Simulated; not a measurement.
### Question
ScC (rock salt, Fm-3m) is relaxed with plane-wave PAW PBEsol. What lattice parameters of the conventional cell result?

### Answer
a = 4.633 Å.

### Question
Is it a metal or does it have a gap at this level?

### Answer
No gap at this level.

The first step of the workflow began from a Materials Project structure, measured or hypothetical; the Crystallography Open Database copy checked does not list it. Whether it is the stable phase at ambient conditions was not checked. Symmetry was held in the PBEsol relaxation; of distortions, only those at the zone centre were tested. The run is not spin-polarised.

Potentials: the later of the program's two PAW sets.
